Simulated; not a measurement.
The following input was run with an electronic-structure code.

```yaml
crystal:
  lattice:
    - [4.0947437848, 0.0, 0.0]
    - [0.0, 4.0947437848, 0.0]
    - [0.0, 0.0, 4.0947437848]
  atoms:
    - { symbol: Zn, position: [0.0, 0.5, 0.5] }
    - { symbol: Zn, position: [0.5, 0.0, 0.5] }
    - { symbol: Zn, position: [0.5, 0.5, 0.0] }
    - { symbol: P, position: [0.0, 0.0, 0.0] }
basis:
  ecutwfc: 420
kpoints:
  mp_grid: { grid: [10, 10, 10] }
hamiltonian:
  xc: pbesol
scf:
  occupations: { method: gaussian, width: 0.1 }
output:
  forces: true
  stress: true
  eigenvalues: true
```

Command:
```bash
dft run input.yaml --threads 1 --pin off --max-ram 1331MiB --backend cpu --events-out ev --progress --plain --runs-dir out
```

Theory: DFT PBEsol, scalar-relativistic, plane waves, PAW.

Part of what the program printed, abridged:

```
Pseudopotentials: kind: paw
Pseudopotential: Zn, paw, valence charge 12, recommended cutoff 420 eV (normal)
Pseudopotential: P, paw, valence charge 5, recommended cutoff 420 eV (normal)
Functional definition: PBEsol
Crystal: 4 atoms, lattice volume = 68.656 Å³
Basis set: ecut = 420 eV, 1357 PW (Γ), exchange–correlation on 60×60×60 points (8 copies of the dense FFT grid, shifted against one another)
Bands: 25, of which v1, the nominal top of the filled ones, is band 21 counted from 1 (20 counted from 0)
Symmetry: 48 space group operations
Space group: Pm-3m (ITA 221), of the structure as read, at distance tolerance 4.1e-5 Å
k-points: 56 of 1000
Initial density: superposition of atomic densities (neutral atoms: chi_scale 0, normalization atom), corrected by the library's trained network
Initial wavefunctions: pseudopotential atomic-orbital guess
Functional: x = pbesol(κ = 0.804, μ = 0.12345679), c = pbesol(β = 0.046)
SCF iter   1: F=—  HF=-10581.760952 eV  |F-HF|=—  |Δ(HF+E_count)|=         —  Δρ=4.07e-3  dr2=1.81e-2  ethr=1.77e-3  ⟨swp⟩=6.3  Hψ=6267  notcnv=0
SCF iter   2: F=—  HF=-10581.757410 eV  |F-HF|=—  |Δ(HF+E_count)|=   3.54e-3  Δρ=1.66e-3  dr2=4.82e-3  ethr=4.42e-5  ⟨swp⟩=2.9  Hψ=3025  notcnv=0
SCF iter   3: F=—  HF=-10581.756492 eV  |F-HF|=—  |Δ(HF+E_count)|=   9.18e-4  Δρ=1.18e-3  dr2=6.34e-4  ethr=1.17e-5  ⟨swp⟩=2.2  Hψ=2405  notcnv=0
SCF iter   4: F=—  HF=-10581.756154 eV  |F-HF|=—  |Δ(HF+E_count)|=   3.37e-4  Δρ=1.99e-4  dr2=1.84e-5  ethr=1.55e-6  ⟨swp⟩=2.0  Hψ=2413  notcnv=0
SCF iter   5: F=—  HF=-10581.756115 eV  |F-HF|=—  |Δ(HF+E_count)|=   3.95e-5  Δρ=3.77e-5  dr2=2.20e-6  ethr=4.48e-8  ⟨swp⟩=2.0  Hψ=2531  notcnv=0
SCF iter   6: F=—  HF=-10581.756115 eV  |F-HF|=—  |Δ(HF+E_count)|=   3.94e-7  Δρ=1.78e-5  dr2=2.29e-7  ethr=5.37e-9  ⟨swp⟩=2.5  Hψ=2510  notcnv=0
SCF iter   7: F=-10581.756114 eV  HF=-10581.756114 eV  |F-HF|=4.45e-9  |Δ(HF+E_count)|=   7.61e-8  Δρ=3.28e-6  dr2=1.04e-8  ethr=2.44e-10  ⟨swp⟩=7.6  Hψ=6647  notcnv=0
SCF 1 converged in 7 iterations: F = -10581.756114 eV  dr2 = 1.04e-8
SCF converged after 7 iterations
Free energy (F): -10581.756114 eV
Harris-Foulkes:  -10581.756114 eV  (|F-HF|=4.45e-9)
Internal energy: -10581.751275 eV  (E = F + TS)
E sigma→0 (E₀):  -10581.753695 eV
Entropy (-TS):   -0.004840 eV (-1.210 meV/atom)
Fermi energy:    9.073695 eV
--- Per-component energies (eV) ---
  E_band       = 103.339044
  E_kinetic    = 456.599809
  E_local      = -5165.332867  (includes V_loc(G=0)·N_el)
  E_nonlocal   = 1876.105851
  E_hartree    = 2170.859776
  E_xc         = -464.731076
  E_vxc        = -213.774906  (∫ρ·V_xc dr)
  E_paw        = -5924.102799  (= ΣΔE_a)
  E_vpaw       = -1191.979115  (= ΣTr[D̂ρ^β])
  E_aug_tail   = -0.001194  (compensation charges beyond the density's cutoff)
  E_ewald      = -3533.586937
  E_core_change = 2.438161  (= ΣΔE_core)
  E_smearing   = -0.004840  (= −TS)
--- Forces (eV/Å), atoms counted from 1 ---
  atom   1  Zn     0.00000000     0.00000000     0.00000000
  atom   2  Zn     0.00000000     0.00000000     0.00000000
  atom   3  Zn     0.00000000     0.00000000     0.00000000
  atom   4  P      0.00000000     0.00000000     0.00000000
--- Stress (GPa, compression-positive) ---
      -10.006850       0.000000       0.000000
        0.000000     -10.006850       0.000000
        0.000000       0.000000     -10.006850
  P = ⅓ Tr σ = -10.0068 GPa (-100.068 kbar)
--- Band table (eV; the first three rows and the last of 56) ---
  k-point 0: bands = ["-2.8499", "1.0898", "1.4169", "1.4169", "1.4169", "1.5195", "1.5195", "1.9645", "1.9645", "1.9645", "2.1280", "2.1280", "2.2619", "2.3246", "2.3246", "2.3246", "5.1250", "6.1805", "6.1805", "6.1805", "9.5982", "9.5982", "13.1865", "13.1865", "13.1865"]
  k-point 1: bands = ["-2.7835", "1.1125", "1.4232", "1.4285", "1.4285", "1.5157", "1.5394", "1.9550", "1.9550", "1.9586", "2.1141", "2.1284", "2.2510", "2.2937", "2.2937", "2.3246", "4.5595", "6.2855", "6.2855", "6.4132", "9.6674", "10.0412", "12.9581", "13.0000", "13.0000"]
  k-point 2: bands = ["-2.5932", "1.1723", "1.4404", "1.4624", "1.4624", "1.4937", "1.5953", "1.9293", "1.9293", "1.9425", "2.0753", "2.1289", "2.2137", "2.2137", "2.2194", "2.3246", "3.6032", "6.5805", "6.5805", "6.6625", "9.8784", "10.7819", "12.4079", "12.4079", "12.8433"]
  k-point 55: bands = ["-1.1818", "1.3795", "1.3795", "1.3795", "1.7359", "1.7359", "1.7359", "1.9723", "1.9723", "1.9723", "2.0507", "2.0507", "2.2696", "2.2696", "2.2696", "2.5478", "4.6181", "4.6181", "4.6181", "6.5325", "6.9205", "6.9205", "6.9205", "16.3766", "16.3766"]
```

The calculation finished and met its thresholds.

Run time: the PBEsol single point behind this (4 atoms in its input) took 9.5 s of wall time on one thread (processor not recorded). The program was a development build.
